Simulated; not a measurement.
## Ti5CuSb3, one structure, two calculations

Cell: a computed structure from the Materials Project (it need not be an observed phase).

```cif
data_Ti5CuSb3
_symmetry_space_group_name_H-M 'P6_3/mcm'
_symmetry_Int_Tables_number 193
_cell_length_a 8.1535
_cell_length_b 8.1535
_cell_length_c 5.4780
_cell_angle_alpha 90.000
_cell_angle_beta 90.000
_cell_angle_gamma 120.000
loop_
_atom_site_label
_atom_site_type_symbol
_atom_site_symmetry_multiplicity
_atom_site_Wyckoff_symbol
_atom_site_fract_x
_atom_site_fract_y
_atom_site_fract_z
Ti1 Ti 4 d 0.3333 0.6667 0.0000
Ti5 Ti 6 g 0.7333 0.0000 0.7500
Cu Cu 2 b 0.0000 0.0000 0.5000
Sb Sb 6 g 0.3834 0.0000 0.7500
```

One atom of each set is listed.

First run. Computed with an electronic-structure code: DFT, PBE, plane waves and PAW, scalar-relativistic, 420 eV cutoff, Γ-centred 5×5×6 k-points, Fermi–Dirac smearing 0.05 eV.

```json
{"site": "Ti1", "V_zz (10²¹ V/m²)": "-2.98", "η": "0.00"}
{"site": "Ti5", "V_zz (10²¹ V/m²)": "-1.57", "η": "0.23"}
{"site": "Cu", "V_zz (10²¹ V/m²)": "-0.83", "η": "0.00"}
{"site": "Sb", "V_zz (10²¹ V/m²)": "-5.91", "η": "0.97"}
```

Second run. The same atoms and settings, except that the functional is r2SCAN and the cutoff is 500 eV.

(1) Given the first result, estimate the second.

Answers

(1) 

```tsv
site	V_zz	η	change of V_zz
Ti1	-2.95	0.00	+0.03
Ti5	-1.48	0.26	+0.09
Cu	-0.84	0.00	-0.01
Sb	-6.27	0.88	-0.36
```

The largest change of V_zz is on Sb, from -5.91 to -6.27. In per cent, |V_zz| changes by -1 on Ti, +6 on Sb (all sites that start above 2).

The run finds no gap above 0.1 eV (a metal, or nearly one), so the gradients can move by 10 % or more with the k-mesh. Without spin–orbit coupling (the program notes it for Sb) the gradients can shift by some per cent, and by up to a factor of two, as the program warns. With these PAW files V_zz is typically within 2 to 3 % of all-electron values, but misses above 10 % occur on Sb.

Of two timed runs behind this (inputs of 18 atoms), the shorter took 61 s of wall time and the longer 2 min, on 2 threads of Arm Neoverse V1. Launch command: `dft run input.yaml --threads 2 --pin off --max-ram 5120MiB --backend cpu --events-out ev --progress --plain --runs-dir out`. The hosts were shared with other jobs. The program was a development build.
